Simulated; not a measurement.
**Reading a calculation: AcSb in the rocksalt structure**

The computed numbers are results of PBE, scalar-relativistic (no spin polarisation) in a plane-wave PAW code at 600 eV, Γ-centred 10×10×10 mesh, 0.05 eV Gaussian smearing. The datasets are the program's generated set soft_2.

The structure was built from a prototype; whether the compound forms in it isn't claimed.

The relaxed structure (symmetry read at 0.01 Å). It takes space group Fm-3m (No. 225, cubic). The conventional cell has a = 6.793 Å, b = 6.793 Å, c = 6.793 Å, α = 90.00°, β = 90.00°, γ = 90.00°. Ac (site symmetry m-3m) is surrounded by 6 Sb at 3.40 Å. Sb (site symmetry m-3m) has 6 Ac at 3.40 Å as nearest neighbours. (Neighbours are counted to 15 % beyond the shortest distance.)

Task: Should it be a metal or an insulator?

Result: Formal charges Ac³⁺, Sb³⁻ balance and leave closed shells on every ion, yet the run finds no gap: the anions' valence bands overlap the cations' empty bands by 0.2 eV on the mesh. Semilocal functionals make gaps too small, by up to about 1 eV in such compounds, so the real crystal may have a narrow gap or be a semimetal.

Task: How ionic is it?

Result: Bader charges against formal ones: Ac +1.66 (+3), Sb −1.66 (−3). The cations give up 55 % of the formal charge; Bader charges stay under formal ones because the anions' density reaches into the cations' basins, the more so the higher the formal charge and the softer the anion.

Task: How stiff is it, in energy terms?

Result: B0·V0 = 48.2 GPa × 39.16 Å³ = 11.77 eV/atom sets the scale: near the minimum ΔE ≈ ½ B0 V0 x², with x = V/V0 − 1, and a pressure of 0.5 GPa squeezes the volume by about 1 %. At the ends of the curve: x = −5.4 % predicts 17.4 meV/atom and the run gives 19.1; x = +10.1 % predicts 59.6 meV/atom and the run gives 50.7. Compression costs more and expansion less than the parabola says, since the crystal stiffens as it shrinks; B0′ measures that.

All results together:

```
Volume                                                : 39.18 Å³/atom
Band gap                                              : zero (semimetal)
Density of states at the Fermi level                  : about 0.05 states/(eV·atom) (so small a value isn't resolved on this mesh)
Bader charges                                         : Ac 1.66; Sb -1.66 e
f electrons (orthogonalised atomic orbitals)          : Ac 0.38
Formation energy from the elements (0 K, uncorrected) : -1.23 eV/atom
Bulk modulus (Birch–Murnaghan)                        : 48 GPa
Pressure derivative B0′                               : 4.0
```

No spin–orbit coupling, a notable omission for heavy elements.

Time and hardware: 8 of the runs behind this (PBE single point; inputs of 2 atoms) took 18 to 70 s of wall time each (median 19 s), on 2 threads (processor not recorded). Launch command: `dft run input.yaml --threads 2 --pin off --max-ram 2662MiB --backend cpu --events-out ev --progress --plain --runs-dir out`. The program was a development build.
